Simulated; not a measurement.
NbN (P-6m2), relaxed with PBE (plane waves, PAW): a = b = 2.961 Å, c = 2.882 Å, α = β = 90.00°, γ = 120.00°.

```
Item                  Value
--------------------  -----
ΔH_f (eV/atom)        -1.13
B₀ by P(V) fit (GPa)    311
K_Hill (GPa)            313
G_Hill (GPa)            214
Θ_D (K)                 762
```

Q: The same phase is relaxed and computed with PBEsol in the same code. What are the cell and these values now?

A: a = 2.9350 Å, b = 2.9350 Å, c = 2.8566 Å, α = 90.00°, β = 90.00°, γ = 120.00°.

* **ΔH_f (eV/atom)**: -1.32
* **B₀ by P(V) fit (GPa)**: 336
* **K_Hill (GPa)**: 337
* **G_Hill (GPa)**: 228
* **Θ_D (K)**: 783

Not the usual ambient phase: NbN, P-6m2 (Nb on 1f, N on 1c). All cells were relaxed under the symmetry of their starts (and spin orders); stability against distortions was not tested throughout. Rows with no word on spin ran without spin polarisation. Spin–orbit coupling is left out wherever it is not named.

Potentials: the later of the program's two PAW sets.

The program is a plane-wave DFT code.

Formation energies count from the lowest solids of the elements computed at the same level, not from gases.
